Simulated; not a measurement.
**What DFT gives for Th**

```xyz
1
Lattice="-2.0373 2.0373 2.0373 2.0373 -2.0373 2.0373 2.0373 2.0373 -2.0373" Properties=species:S:1:pos:R:3 pbc="T T T"
Th    0.0000    0.0000    0.0000
```

The numbers come from plane-wave PAW DFT: PBE, no spin polarisation, 420 eV, 12×12×12 Γ-centred k points, fermi-dirac occupations (width 0.1 eV). Nothing was relaxed.

**Question.** Metal or insulator?

**Answer.** It is a metal, with about 1.6 states/eV a cell as the mean within 0.25 eV of the Fermi level, mostly Th d (68 %) and Th f (25 %).

**Question.** Is the cell too large or too small?

**Answer.** The pressure is -2.1 GPa (compression positive), so with the atoms held at these fractions the cell would first shrink.

**Question.** What do density and ELF say about some of the short contacts?

**Answer.** Th–Th at 3.53 Å: least valence density 0.16 e/Å³ and ELF 0.17 there. Both are smooth PAW fields, read partly inside the augmentation spheres.

Origin: a database entry at a rescaled volume. Caveats: many states at the Fermi level without spin polarisation, so a magnetic state may lie lower.

The run behind this took 11 s of wall time on one thread (processor not recorded). The program was a development build.
